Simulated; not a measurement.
Nd₂HgS₄:
```xyz
14
Lattice="0.0000 5.7710 5.7710 5.7710 0.0000 5.7710 5.7710 5.7710 0.0000" Properties=species:S:1:pos:R:3 pbc="T T T"
Nd     4.3283     7.2138     4.3283
Nd     7.2138     7.2138     7.2138
Nd     7.2138     4.3283     4.3283
Nd     4.3283     4.3283     7.2138
Hg     2.8855     2.8855     2.8855
Hg     0.0000     0.0000     0.0000
S     10.0321    10.0321    10.0321
S      4.3955     7.1466     7.1466
S      7.2810     7.2810    10.0321
S      7.1466     4.3955     7.1466
S     10.0321     7.2810     7.2810
S      4.3955     4.3955     4.3955
S      7.2810    10.0321     7.2810
S      7.1466     7.1466     4.3955
```
The run is spin-polarised.

Relaxed with r²SCAN. Signs of the starting moments, in the order of the atoms: + + + + 0 0 0 0 0 0 0 0 0 0.

Task: Give charges and volumes of the independent atoms from Bader basins, plane-wave PAW r²SCAN.

Result: 

```tsv
atom	Bader charge (e)	Bader volume (Å³)
Nd1	+1.86	19.0
Hg5	+0.69	27.0
S7	-1.10	31.8
```

Space group Fd-3m (spinel). The start of the workflow was typed in or built on a structure type; neither database checked (COD, Materials Project) lists it. Whether it is the stable phase at ambient conditions was not checked. The r²SCAN relaxation kept the symmetry of its start; its stability against distortions is not shown here. Spin order of the final state: ferromagnetic, chosen from 2 collinear starts compared on coarse meshes (ties went to the first, and starts can fall back to one state), not a proven ground state. The 4f shell is in the valence, and the state reached may lie above the lowest one. Other orbital occupations within this spin state were not tried. No Hubbard U is applied. Spin–orbit coupling is left out wherever it is not named.

Potentials: the later of the program's two PAW sets.
